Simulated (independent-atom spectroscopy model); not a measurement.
X-ray reflectivity of ZnSe / TiSi₂ / CdTe / Si

Simulated: specular X-ray reflectivity by Parratt recursion with Névot-Croce roughness and Henke factors; no beam divergence or background; θ is the grazing angle of incidence, not 2θ. Photon energy 6930.3 eV; layers from the top.

```
layer  density (g/cm³)  thickness (nm)  roughness of its top (nm)
 ZnSe             4.51              34                       0.86
TiSi₂             3.95            5.82                       0.64
 CdTe              5.1            5.19                        0.3
   Si             2.33       substrate                       0.38
```

```
θ (°)  log₁₀ R
 0.08    -0.01
 0.11    -0.01
 0.14    -0.02
 0.17    -0.02
  0.2    -0.03
 0.23    -0.03
 0.26    -0.04
 0.29    -0.06
 0.32    -0.12
 0.35    -0.80
 0.38    -0.73
 0.41    -1.56
 0.44    -1.10
 0.47    -1.89
  0.5    -1.68
 0.53    -1.56
 0.56    -2.48
 0.59    -2.12
 0.62    -1.89
 0.65    -2.50
 0.68    -2.85
 0.71    -2.26
 0.74    -2.51
 0.77    -3.49
  0.8    -2.77
 0.83    -2.71
 0.86    -3.34
 0.89    -3.32
 0.92    -3.00
 0.95    -3.35
 0.98    -3.88
 1.01    -3.28
 1.04    -3.34
 1.07    -4.23
  1.1    -3.78
 1.13    -3.42
 1.16    -3.79
 1.19    -5.19
 1.22    -3.75
 1.25    -3.65
 1.28    -4.34
 1.31    -4.60
 1.34    -3.82
 1.37    -3.90
  1.4    -4.89
 1.43    -4.41
 1.46    -3.96
 1.49    -4.18
 1.52    -5.22
 1.55    -4.47
```

The reflectivity stays below one half from 0.35° on. Away from its ends the grid shows 13 minima deeper than 0.02 in log₁₀ R, and log₁₀ R is -4.5 at 1.55°. Above the critical angle this step would barely resolve the fastest fringes.
